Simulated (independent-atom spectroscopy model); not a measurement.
X-ray reflectivity of Au / V / In₂O₃ / LiF / GaAs

Simulated: specular X-ray reflectivity by Parratt recursion with Névot-Croce roughness and Henke factors; no beam divergence or background; θ is the grazing angle of incidence, not 2θ. Photon energy 10000 eV; layers from the top.

```tsv
layer	density (g/cm³)	thickness (nm)	roughness of its top (nm)
Au	18.37	6.87	0.5
V	5.75	37.8	0.68
In₂O₃	6.62	39.5	0.52
LiF	2.53	37.9	0.54
GaAs	5.32	substrate	0.57
```

(θ (°), log₁₀ R): (0.060, -0.01), (0.070, -0.01), (0.080, -0.01), (0.090, -0.01), (0.100, -0.02), (0.110, -0.02), (0.120, -0.02), (0.130, -0.02), (0.140, -0.02), (0.150, -0.03), (0.160, -0.03), (0.170, -0.03), (0.180, -0.03), (0.190, -0.03), (0.200, -0.04), (0.210, -0.04), (0.220, -0.04), (0.230, -0.04), (0.240, -0.05), (0.250, -0.05), (0.260, -0.06), (0.270, -0.06), (0.280, -0.07), (0.290, -0.08), (0.300, -0.10), (0.310, -0.10), (0.320, -0.11), (0.330, -0.13), (0.340, -0.14), (0.350, -0.16), (0.360, -0.17), (0.370, -0.18), (0.380, -0.22), (0.390, -0.23), (0.400, -0.26), (0.410, -0.29), (0.420, -0.31), (0.430, -0.33), (0.440, -0.39), (0.450, -0.44), (0.460, -0.44), (0.470, -0.52), (0.480, -0.58), (0.490, -0.60), (0.500, -0.66), (0.510, -0.75), (0.520, -0.85), (0.530, -0.86), (0.540, -0.95), (0.550, -1.13), (0.560, -1.12), (0.570, -1.19), (0.580, -1.38), (0.590, -1.51), (0.600, -1.62), (0.610, -1.65), (0.620, -1.91), (0.630, -2.12), (0.640, -1.95), (0.650, -2.26)

The reflectivity stays below one half from 0.42° on. Away from its ends the grid shows 1 minimum deeper than 0.02 in log₁₀ R, and log₁₀ R is -2.3 at 0.65°. Above the critical angle this step would barely resolve the fastest fringes.
